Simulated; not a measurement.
LaOF:
Space group R-3m, hexagonal axes (No. 166); a = b = 3.9768 Å, c = 19.8283 Å, α = β = 90.00°, γ = 120.00°

| atom | site | symmetry | x | y | z |
|---|---|---|---|---|---|
| La | 6c | 3m | 0.0000 | 0.0000 | 0.2577 |
| O | 6c | 3m | 0.0000 | 0.0000 | 0.3772 |
| F | 6c | 3m | 0.0000 | 0.0000 | 0.1293 |
(The calculation used a cell of 6 atoms; values per cell refer to that cell.)

Relaxed with LDA.

Problem. Decompose the optical modes at the zone centre into irreducible representations, and say which are infrared and Raman allowed.

Solution. Point group -3m: Γ_opt = 3A1g + 2A2u + 3Eg + 2Eu. Infrared: A2u, Eu. Raman: A1g, Eg.

Problem. Assign frequencies (DFPT, LDA (plane waves, PAW); without the LO–TO term).

Solution. Eg 105, A1g 197, Eu 225, A2u 231, Eg 266, A1g 301, Eu 347, Eg 387, A1g 403, A2u 462 cm⁻¹.

The workflow started from a Materials Project entry (that database holds measured and hypothetical structures alike); the Crystallography Open Database files this formula in space group No. 166, but the cells were not matched. Its standing as an ambient phase is unchecked. Symmetry was held in the LDA relaxation; whether a distortion lowers the energy is not shown. Scalar-relativistic: spin–orbit coupling is off unless named, which matters more the heavier the elements.

Potentials: the later of the program's two PAW sets.
